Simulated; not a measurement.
The relaxed structure here is a generated cell of Te2Mo: the first start was made by a random draw of sites in a space group, and the end was not matched to a known phase here, so it may be hypothetical. Known forms of Te2Mo include space group No. 194.

One stationary structure of Te₂Mo. Space group Fm-3m (No. 225), AFLOW prototype AB2_cF12_225_a_c (C1, as in CaF2). These are PBE (plane waves to 420 eV, PAW, scalar-relativistic) values and carry that method's errors.

```xyz
3
Lattice="0.0000 3.3272 3.3272 3.3272 0.0000 3.3272 3.3272 3.3272 0.0000" Properties=species:S:1:pos:R:3 pbc="T T T"
Mo     0.0000     0.0000     0.0000
Te     4.9909     4.9909     4.9909
Te     1.6636     1.6636     1.6636
```

* **Volume per atom**: 24.56 Å³
* **Band gap**: zero (metallic)
* **Density of states at the Fermi level**: about 1.6 states/eV/atom (0.05 eV Fermi–Dirac broadening, 12×12×12 k-mesh)
* **Shortest distances**: Mo–Te 2.88 Å; Te–Te 3.33 Å
* **k-mesh**: 12×12×12

Band energies at high-symmetry points (eV from the Fermi level; labels of this space group; no spin-orbit coupling), from −5 eV up to 2.9 eV:

```
point                                              energies
-----  ----------------------------------------------------
Γ              -4.88 -4.88 -4.88 -0.68 -0.68 0.21 0.21 0.21
X             -4.62 -4.62 -1.68 -1.68 -0.80 -0.12 1.27 2.36
U              -4.67 -4.31 -2.27 -1.59 -0.27 0.01 1.18 1.41
K              -4.67 -4.31 -2.27 -1.59 -0.27 0.01 1.18 1.41
L      -4.02 -4.02 -3.20 -2.48 -2.48 -2.26 -0.41 -0.41 1.28
W               -3.01 -3.01 -1.62 -0.28 0.21 1.65 1.65 1.84
```

No spin polarisation in the result. A magnetic state may lie lower.

The run could not lose the symmetry of its start; a randomly shaken copy of 6 atoms returns to this structure.
